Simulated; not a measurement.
MoN (rock salt, Fm-3m) at seven volumes, the unnamed program at the PBE level (PAW), scaled uniformly. One row is withheld.

| V (Å³/atom) | P (GPa) |
|---|---|
| 9.266 | ? |
| 9.572 | 23.34 |
| 9.877 | 10.72 |
| 10.183 | 0.02 |
| 10.488 | -9.04 |
| 10.794 | -16.72 |
| 11.099 | -23.22 |

### Question
Fit the shown pressures and predict the withheld one.

### Answer
P = (3/2)B₀(x^(7/2) − x^(5/2))[1 + (3/4)(B′ − 4)(x − 1)] with x = (V₀/V)^(2/3). Least squares on the six rows gives V₀ = 10.183 Å³/atom, B₀ = 328 GPa, B′ = 4.53. At V = 9.266, x = 1.0649 and P = 38.35 GPa. The run itself gave 38.24 GPa.

The cell is a constructed one: a structure type filled with these elements; the Crystallography Open Database copy checked does not list it. COD files the formula under space group No. 186, so this cell is another polymorph or a model. Whether it is the stable phase at ambient conditions was not checked. Symmetry was held in the PBE relaxation. At this level the phase is mechanically unstable. The run is not spin-polarised.

Potentials: the later of the program's two PAW sets.
